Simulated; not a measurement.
Here is the system:

LaLuO₃ (cubic perovskite, space group No. 221), a = b = c = 4.1930 Å, α = β = γ = 90.00°.

This is the PBEsol-relaxed structure.

**Question.** All from PBEsol in a plane-wave PAW code, unless another level is named. Give the Hill bulk and shear moduli.

**Answer.** 150 and 77.8 GPa.

**Question.** And the elastic constants (relaxed ions, GPa)?

**Answer.** C11 = 347, C12 = 51.3, C44 = 49.0.

Space group Pm-3m (cubic perovskite). The cell is a constructed one: a structure type filled with these elements; neither database checked (COD, Materials Project) lists it. Its standing as an ambient phase is unchecked. Symmetry was held in the PBEsol relaxation. At this level the phase is dynamically unstable (imaginary phonons). Spin–orbit coupling is left out wherever it is not named.

Potentials: the earlier of the program's two PAW sets. The files were generated under PBE; for other functionals the program regenerates the frozen cores, and for LDA and PBEsol the local potential too.
